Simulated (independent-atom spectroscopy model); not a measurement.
Simulated ion backscattering from a thin film (Rutherford cross sections with L'Ecuyer screening, mean atomic weights, no energy loss or resonances); ideal resolution, and atoms about as light as the ion give no peak. Conditions: 3 MeV ⁷Li ions, scattering angle 160°.

Question: Which composition gives this spectrum?

```
energy (keV)  relative intensity
        1510                16.6
        2322                91.8
        2354               100.0
```

In this model the signal per atom, relative to the largest, is 0.166 for the peak at 1510, 0.918 for the peak at 2322, 1.00 for the peak at 2354.

A. Ca₂CdPd₂
B. CaCd₂Pd
C. Ca₂Cd₂Pd
D. CaCdPd

Answer: D. Assignments: 1510 Ca, 2322 Pd, 2354 Cd. Intensity over signal per atom gives Ca 16.6/0.166 ≈ 100, Pd 91.8/0.918 ≈ 100, Cd 100.0/1.00 ≈ 100, in the ratio 1 : 1 : 1.
